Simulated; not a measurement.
AlInSb₂ in space group R3m (No. 160; Al on 3a, In on 3a, Sb on 3a, Sb on 3a) under volume change, DFT-PBEsol with PAW potentials, shape and atoms relaxed at each volume.

```json
[
 {"V (Å³/atom)": "28.915", "E − E(relaxed) (meV/atom)": "…", "P (GPa)": "…", "gap on the k-mesh (eV)": "…"},
 {"V (Å³/atom)": "29.868", "E − E(relaxed) (meV/atom)": "19.2", "P (GPa)": "3.41", "gap on the k-mesh (eV)": "0.79"},
 {"V (Å³/atom)": "30.822", "E − E(relaxed) (meV/atom)": "4.5", "P (GPa)": "1.56", "gap on the k-mesh (eV)": "0.60"},
 {"V (Å³/atom)": "31.775", "E − E(relaxed) (meV/atom)": "0.0", "P (GPa)": "0.00", "gap on the k-mesh (eV)": "0.41"},
 {"V (Å³/atom)": "32.728", "E − E(relaxed) (meV/atom)": "…", "P (GPa)": "…", "gap on the k-mesh (eV)": "…"},
 {"V (Å³/atom)": "33.681", "E − E(relaxed) (meV/atom)": "15.3", "P (GPa)": "-2.43", "gap on the k-mesh (eV)": "0.05"},
 {"V (Å³/atom)": "34.635", "E − E(relaxed) (meV/atom)": "32.5", "P (GPa)": "-3.33", "gap on the k-mesh (eV)": "0.00"}
]
```

**Question.** Fill in the missing entries.

**Answer.** 
- 28.915, E − E(relaxed) (meV/atom): 45.8
- 28.915, P (GPa): 5.60
- 28.915, gap on the k-mesh (eV): 0.76
- 32.728, E − E(relaxed) (meV/atom): 4.0
- 32.728, P (GPa): -1.32
- 32.728, gap on the k-mesh (eV): 0.23

**Question.** What does a third-order Birch–Murnaghan fit give for V₀, B₀ and B′?

**Answer.** V₀ = 31.77 Å³/atom, B₀ = 47.6 GPa, B′ = 4.7.

The first step of the workflow began from a Materials Project structure, measured or hypothetical; the Crystallography Open Database copy checked does not list it. With Al and In taken as one species the cell has the higher symmetry F-43m, so it may be an ordered model of a mixed-site phase. Its standing as an ambient phase is unchecked. The cell was relaxed with PBEsol under the symmetry of its start; of distortions, only those at the zone centre were tested. Spin–orbit coupling is left out wherever it is not named.

Potentials: the later of the program's two PAW sets.
